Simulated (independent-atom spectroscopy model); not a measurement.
## Sm₅Ir₂: ion backscattering

Material: Sm₅Ir₂, density 9.722 g/cm³ (from a DFT-relaxed cell). Simulated ion backscattering from a thin film (Rutherford cross sections with L'Ecuyer screening, mean atomic weights, no energy loss or resonances); ideal resolution, and atoms about as light as the ion give no peak.

Conditions: 2 MeV ⁷Li ions, scattering angle 150°.

| energy (keV) | assignment | relative intensity | kinematic factor | cross section (b/sr) |
| --- | --- | --- | --- | --- |
| 1680 | Sm | 100.0 | 0.8401 | 12.6 |
| 1745 | Ir | 61.4 | 0.8726 | 19.3 |
